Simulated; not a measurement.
With PBEsol (plane waves, PAW), SnGe3 in the tetragonal phase (P-4m2; Ge on 2g, Ge on 1a, Sn on 1c) relaxes to a = 4.166 Å, c = 5.919 Å. Ge on 2g has 4 nearest neighbours from 2.50 Å (tetrahedral); Ge on 1a has 4 nearest neighbours from 2.50 Å (tetrahedral); Sn has 4 nearest neighbours from 2.62 Å (tetrahedral). Its formation energy from the elements is 0.050 eV/atom, with no fitted shifts.

Electronic character: metallic (no gap).

An equation-of-state fit gives a bulk modulus of 58.1 GPa. The highest mode at Γ lies at 252 cm⁻¹.

The start of the workflow was typed in or built on a structure type; neither database checked (COD, Materials Project) lists it. Its standing as an ambient phase is unchecked. Symmetry was held in the PBEsol relaxation; of distortions, only those at the zone centre were tested. As this level gives no gap, phonon frequencies hold no LO–TO term and depend on the k-mesh and smearing (Fermi–Dirac, 0.1 eV here). The references are the lowest solids computed at this level, not always the standard phases. Spin–orbit coupling is left out wherever it is not named.

Potentials: the earlier of the program's two PAW sets. The files were generated under PBE; for other functionals the program regenerates the frozen cores, and for LDA and PBEsol the local potential too.
